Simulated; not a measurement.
Calculated ¹¹B nuclear quadrupole resonance for CsCdBO₃

Cell: a computed structure from the Materials Project (it need not be an observed phase).

Space group P2_13 (No. 198); a = 7.6418 Å.

| site | Wyckoff | site symmetry | x | y | z |
| --- | --- | --- | --- | --- | --- |
| Cs | 4a | .3. | 0.6392 | 0.1392 | 0.3608 |
| Cd | 4a | .3. | 0.6453 | 0.3547 | 0.8547 |
| B | 4a | .3. | 0.5988 | 0.5988 | 0.5988 |
| O | 12b | 1 | 0.5230 | 0.0888 | 0.7658 |

One atom of each set is listed.

Computed with an electronic-structure code: DFT, r2SCAN, plane waves and PAW, scalar-relativistic, 500 eV cutoff, Γ-centred 3×3×3 k-points, Fermi–Dirac smearing 0.02 eV.

¹¹B: I = 3/2, Q = 40.59 mb (year-2017 value). Static lattice, zero field.

Q: At which frequencies do the ¹¹B NQR lines lie?

A: For I = 3/2 there is one line, ν = (|C_Q|/2)(1 + η²/3)^½.

| site | atoms | V_zz (10²¹ V/m²) | C_Q (MHz) | η | line frequencies (MHz) |
| --- | --- | --- | --- | --- | --- |
| B | 4 | 2.51 | 2.46 | 0.00 | 1.23 |

Q: And for 10B (I = 3, Q = 84.59 mb) on B?

A: C_Q scales with Q to 5.14 MHz, with lines at 0.257, 0.771, 1.28 MHz.

An axis of threefold or higher order runs through B, so V_zz lies along it and η is zero.

The largest force is 0.4 eV/Å, so the atoms aren't at the calculated equilibrium and relaxing them would move these values.

Cost: the run behind this (24 atoms in its input) needed 70 s of wall time on one thread of Arm Neoverse V2. Launch command: `dft run input.yaml --threads 1 --pin off --max-ram 2560MiB --backend cpu --events-out ev --progress --plain --runs-dir out`. The host was shared, so the time is rough. The program was a development build.
